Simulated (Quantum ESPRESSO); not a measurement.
## Kohn-Sham bands of ZnSe (wurtzite)

```xyz
4
Lattice="3.9968 0.0000 0.0000 -1.9984 3.4614 0.0000 0.0000 0.0000 6.5695" Properties=species:S:1:pos:R:3 pbc="T T T"
Zn     1.9984    -1.1538     0.0034
Zn    -1.9984     1.1538    -3.2814
Se     1.9984    -1.1538     2.4602
Se    -1.9984     1.1538    -0.8246
```

Materials Project entry mp-380; symmetrised, unrelaxed at this level. COD (Crystallography Open Database) has the formula in 2 space groups, this one among them (matched by group alone). Computed values, not measurements, from PBEsol: Quantum ESPRESSO (norm-conserving PseudoDojo potentials, cutoff 69 Ry, spinors with spin-orbit coupling) on a Γ-centred 4×4×4 mesh, then Wannier90. Density: 12×12×6 mesh, cold smearing 0.01 Ry.

List the Kohn-Sham levels between −8 and 4.1 eV relative to the valence-band maximum at the high-symmetry points, as a band run of pw.x on that density gives them (levels within 2 meV counted together).


```tsv
point	k (reciprocal lattice)	levels (eV)
Γ	0.000 0.000 0.000	-6.83 (×2), -6.82 (×2), -6.78 (×2), -6.59 (×2), -6.57 (×2), -6.43 (×2), -6.31 (×2), -6.31 (×2), -6.22 (×2), -6.09 (×2), -5.46 (×2), -1.15 (×2), -0.92 (×2), -0.43 (×2), -0.06 (×2), 0.00 (×2), 1.09 (×2), 2.13 (×2)
M	0.500 0.000 0.000	-6.80 (×2), -6.67 (×2), -6.63 (×2), -6.53 (×2), -6.43 (×2), -6.40 (×2), -6.32 (×2), -6.23 (×2), -6.14 (×2), -6.07 (×2), -5.13 (×2), -4.43 (×2), -3.43 (×2), -2.34 (×2), -1.88 (×2), -1.02 (×2), 2.87 (×2), 3.36 (×2)
K	0.333 0.333 0.000	-6.79 (×2), -6.63, -6.63, -6.62 (×2), -6.51 (×2), -6.44 (×2), -6.39, -6.29, -6.28 (×2), -6.23 (×2), -6.11 (×2), -6.08, -6.01, -4.72, -4.61, -4.57 (×2), -3.92 (×2), -2.56, -2.50 (×2), -2.45, -2.24 (×2), 3.62 (×2)
A	0.000 0.000 0.500	-6.81 (×4), -6.77 (×4), -6.56 (×4), -6.30 (×4), -6.26 (×4), -3.27 (×4), -0.73 (×4), -0.49 (×4), 2.60 (×4)
L	0.500 0.000 0.500	-6.78 (×4), -6.56 (×4), -6.47 (×4), -6.27 (×4), -6.09 (×4), -5.13 (×4), -1.88 (×4), -1.68 (×4), 2.68 (×4)
H	0.333 0.333 0.500	-6.76 (×2), -6.66 (×2), -6.66 (×2), -6.55 (×2), -6.44 (×2), -6.38 (×2), -6.31 (×2), -6.24 (×2), -6.08 (×2), -5.99 (×2), -5.05 (×2), -4.97 (×2), -3.26 (×2), -3.13 (×2), -1.52 (×2), -1.46 (×2), 3.54 (×2), 3.58 (×2)
```
